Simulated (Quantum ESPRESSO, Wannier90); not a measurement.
## GeS₂ (I-42d), plane waves to Wannier functions

```xyz
6
Lattice="5.6834 0.0000 0.0000 0.0000 5.6834 0.0000 -2.8417 -2.8417 4.4859" Properties=species:S:1:pos:R:3 pbc="T T T"
Ge     0.0000     0.0000     0.0000
Ge     0.0000    -2.8417     2.2430
S     -1.4208    -1.2954    -1.1215
S     -1.2954     1.4208     1.1215
S      1.4208     1.2954    -1.1215
S      1.2954    -1.4208     1.1215
```

Cell from Materials Project (mp-7582), symmetrised, no further relaxation. COD (Crystallography Open Database) has the formula in 5 space groups, this one among them (matched by group alone). Method: LDA plane waves in Quantum ESPRESSO 7.5 (PseudoDojo norm-conserving files, 63 Ry, no spin polarisation, no spin-orbit coupling), Bloch states on a 6×6×6 mesh through Γ, Wannier90 4.0.1. Density: 8×8×8 mesh, cold smearing 0.01 Ry. Spin-orbit coupling, left out, would split the p-like bands by a few tenths of an eV.

A tight-binding model is made by disentanglement and projection with no localisation steps (num_iter = 0), so the 24 orbitals stay atom-like: hydrogen-like Ge: s;p; S: s;p, axes along x, y, z; frozen window up to 3.92 eV relative to the valence-band maximum. It follows pw.x to 1.6 meV rms for states up to 3.4 eV relative to the valence-band maximum. Matrix elements depend on this choice of orbitals and windows.

Problem. Which pairs of orbitals on different sites are coupled most strongly? Give distance, modulus and how many such pairs a cell has.

Solution. 
```tsv
orbital	orbital	distance of the centres (Å)	modulus (eV)	pairs
Ge py	S s	2.20	1.80	4
Ge px	S s	2.20	1.80	4
Ge s	S px	2.24	1.78	4
Ge s	S py	2.24	1.78	4
Ge s	S s	2.22	1.76	8
Ge py	S s	2.23	1.69	4
Ge px	S s	2.23	1.69	4
Ge px	S py	2.26	1.59	8
Ge py	S px	2.26	1.59	8
Ge s	S px	2.25	1.59	4
Ge s	S py	2.25	1.59	4
Ge py	S pz	2.22	1.49	4
Ge px	S pz	2.22	1.49	4
Ge pz	S px	2.24	1.44	4
Ge pz	S py	2.24	1.44	4
Ge pz	S s	2.22	1.38	8
Ge py	S pz	2.25	1.36	4
Ge px	S pz	2.25	1.36	4
Ge s	S pz	2.24	1.36	8
Ge pz	S px	2.25	1.23	4
Ge pz	S py	2.25	1.23	4
Ge py	S py	2.22	0.56	4
Ge px	S px	2.22	0.56	4
Ge py	Ge py	3.67	0.46	2
Ge px	Ge px	3.66	0.46	2
Ge pz	Ge pz	3.62	0.31	4
Ge py	Ge py	3.58	0.29	2
Ge px	Ge px	3.58	0.29	2
S pz	S pz	3.87	0.28	4
S py	S py	3.54	0.28	4
```
